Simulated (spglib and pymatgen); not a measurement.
Given:

```
CELL_PARAMETERS angstrom
      3.85023     0.00000     0.00000
      0.00000     3.85023     0.00000
      0.00000     0.00000     3.85023
ATOMIC_POSITIONS crystal
  Fe 0.50000 0.00000 0.50000
  Fe 0.00000 0.50000 0.50000
  Fe 0.50000 0.50000 0.00000
  Pd 0.00000 0.00000 0.00000
  N  0.50000 0.50000 0.50000
```

Task: What is the symmetry of this crystal? Give space group, standard cell and sites.

Result: Cubic, point group m-3m, Pearson symbol cP5, anti-perovskite structure; the primitive cell holds 5 atoms. Sites, in one of the equivalent choices of origin:

Space group Pm-3m (No. 221); a = 3.8502 Å, b = 3.8502 Å, c = 3.8502 Å, α = 90.00°, β = 90.00°, γ = 90.00°

```tsv
atom	site	symmetry	x	y	z
Fe	3c	4/mm.m	0.0000	0.5000	0.5000
Pd	1a	m-3m	0.0000	0.0000	0.0000
N	1b	m-3m	0.5000	0.5000	0.5000
```

The structure is the DFT-relaxed one (GGA, GGA+U or r2SCAN) of Materials Project entry mp-16334. (spglib and pymatgen; tolerance 0.01 Å.)
